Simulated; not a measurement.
Screening candidate structures of YbTl₃

Computed with an electronic-structure code, DFT PBE, scalar-relativistic, plane waves, PAW. The screen uses 420 eV, coarse Γ-centred meshes (up to 0.6 Å⁻¹ on the start cell), Gaussian smearing of 0.2 eV, tolerances of 0.08 eV/Å and 0.8 GPa and 16 steps at most, with the symmetry of each start kept. No spin polarisation. Energies are free energies per atom, good to about 0.1 eV/atom between metallic cells, end volumes are rough, and groups of ends are read at 0.1 Å.

The candidates are structure types from databases with the species swapped and random cells on Wyckoff sites, with guessed sizes.

```
 #                made from                 sites  V start (Å³/atom)
 1      TbHo3 cell (I4/mmm)      Yb 2a; Tl 4d, 2b               37.5
 2     random sites (P-3m1)      Yb 1b; Tl 2d, 1a               32.8
 3    Fe3Sn cell (P6_3/mmc)          Yb 2c; Tl 6h               27.1
 4     random sites (P-62m)          Yb 1b; Tl 3g               35.1
 5     random sites (Fd-3m)     Yb 8b; Tl 16d, 8a               35.1
 6     random sites (Pm-3n)          Yb 2a; Tl 6d               33.7
 7    random sites (P4/mmm)      Yb 1a; Tl 2h, 1b               36.1
 8    random sites (P6/mmm)      Yb 1a; Tl 1b, 2c               30.5
 9    random sites (P6/mmm)          Yb 1a; Tl 3g               30.4
10    random sites (P6_3cm)          Yb 2a; Tl 6c               33.7
11        YSn3 cell (Pm-3m)          Yb 1a; Tl 3c               28.3
12    random sites (P6/mmm)  Yb 2d; Tl 4h, 1a, 1b               29.4
13     random sites (P-4m2)      Yb 1d; Tl 2g, 1a               34.5
14    CdIn3 cell (P6_3/mmc)          Yb 2d; Tl 6h               30.7
15     random sites (Im-3m)          Yb 2a; Tl 6b               32.6
16     random sites (Fm-3m)      Yb 4b; Tl 8c, 4a               32.5
17      random sites (Pm-3)      Yb 1a, 1b; Tl 6f               33.4
18       TmMg3 cell (Fm-3m)      Yb 4a; Tl 8c, 4b               38.1
19    random sites (P4/mmm)      Yb 1a; Tl 2e, 1c               33.3
20     random sites (P-6m2)      Yb 1b; Tl 2i, 1f               33.9
21    random sites (P6/mmm)      Yb 1b; Tl 2c, 1a               30.7
22  random sites (P6_3/mmc)      Yb 2b; Tl 4f, 2d               34.9
```

Problem. What does the screen give?

Solution. The lowest end has space group Pm-3m (No. 221) and 28.4 Å³/atom; candidates 11 and 19 both fall into it. The lowest start before relaxing, candidate 11, is one of them. 4 other ends lie within 0.1 eV/atom of it, so the top isn't resolved yet.

| # | E start (eV/atom) | E end (eV/atom) | end group | V end (Å³/atom) | finished | same end as |
| --- | --- | --- | --- | --- | --- | --- |
| 19 | 0.07 | 0.00 | Pm-3m | 28.4 | yes | - |
| 11 | 0.00 | 0.00 | Pm-3m | 28.3 | yes | 19 |
| 1 | 0.17 | 0.03 | I4/mmm | 29.4 | yes | - |
| 7 | 0.19 | 0.04 | P4/mmm | 29.7 | yes | - |
| 14 | 0.06 | 0.04 | P6_3/mmc | 29.1 | yes | - |
| 3 | 0.14 | 0.04 | P6_3/mmc | 29.1 | yes | 14 |
| 16 | 0.08 | 0.06 | Fm-3m | 29.7 | yes | - |
| 18 | 0.20 | 0.06 | Fm-3m | 30.2 | yes | 16 |
| 9 | 0.28 | 0.10 | P6/mmm | 30.0 | yes | - |
| 22 | 0.19 | 0.11 | P6_3/mmc | 32.1 | yes | - |
| 17 | 0.15 | 0.12 | Pm-3n | 30.4 | yes | - |
| 6 | 0.14 | 0.12 | Pm-3n | 30.1 | yes | 17 |
| 10 | 0.30 | 0.15 | P6_3/mcm | 30.7 | yes | - |
| 2 | 0.27 | 0.24 | P-3m1 | 32.5 | yes | - |
| 15 | 0.26 | 0.25 | Im-3m | 34.2 | yes | - |
| 13 | 0.64 | 0.27 | P-4m2 | 33.2 | yes | - |
| 12 | 0.67 | 0.30 | P6/mmm | 34.1 | yes | - |
| 4 | 2.94 | 0.32 | P6/mmm | 34.6 | yes | - |
| 8 | 0.68 | 0.37 | P6/mmm | 41.4 | yes | - |
| 21 | 1.26 | 0.53 | P6/mmm | 43.5 | yes | - |
| 20 | 1.60 | 0.68 | P-6m2 | 53.2 | yes | - |
| 5 | 3.16 | 1.20 | Fd-3m | 80.5 | yes | - |

Energies count from the lowest end; groups are read at 0.1 Å. Ends are matched loosely, so a merged end can be a slightly distorted copy, and ends listed apart can be strained forms of one structure.

These runs have no spin–orbit coupling, which can matter for Tl. The 4f shell of Yb is treated without a Hubbard U. The runs shown took about 22 CPU minutes on Arm Neoverse V1, a shared host. Some candidate types were left out of the draw beforehand, so a known form may be missing.
